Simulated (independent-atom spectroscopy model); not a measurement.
## X-ray reflectivity of HfN / Bi₂Se₃ / Sn / Al₂O₃

Simulated: specular X-ray reflectivity by Parratt recursion with Névot-Croce roughness and Henke factors; no beam divergence or background; θ is the grazing angle of incidence, not 2θ. Photon energy 6930.3 eV; layers from the top.

```
 layer  density (g/cm³)  thickness (nm)  roughness of its top (nm)
   HfN            12.84            10.3                       0.87
Bi₂Se₃             6.48            3.92                       0.66
    Sn              6.9             6.7                       0.55
 Al₂O₃             3.95       substrate                       0.19
```

```tsv
θ (°)	log₁₀ R
0.1	-0.02
0.15	-0.03
0.2	-0.03
0.25	-0.05
0.3	-0.06
0.35	-0.08
0.4	-0.11
0.45	-0.17
0.5	-0.29
0.55	-0.44
0.6	-0.68
0.65	-1.16
0.7	-2.09
0.75	-2.06
0.8	-1.86
0.85	-1.91
0.9	-1.97
0.95	-2.04
1	-2.26
1.05	-2.78
1.1	-4.28
1.15	-3.30
1.2	-2.98
1.25	-3.06
1.3	-3.30
1.35	-3.34
1.4	-3.27
1.45	-3.37
1.5	-3.76
1.55	-4.86
1.6	-4.64
1.65	-4.16
1.7	-4.24
1.75	-4.66
1.8	-4.60
1.85	-4.25
1.9	-4.17
1.95	-4.33
2	-4.71
2.05	-4.97
2.1	-4.87
2.15	-4.92
2.2	-5.33
2.25	-7.21
2.3	-5.61
2.35	-5.16
2.4	-5.09
2.45	-5.22
2.5	-5.38
2.55	-5.44
```

The reflectivity stays below one half from 0.55° on. Away from its ends the grid shows 7 minima deeper than 0.02 in log₁₀ R, and log₁₀ R is -5.4 at 2.55°.
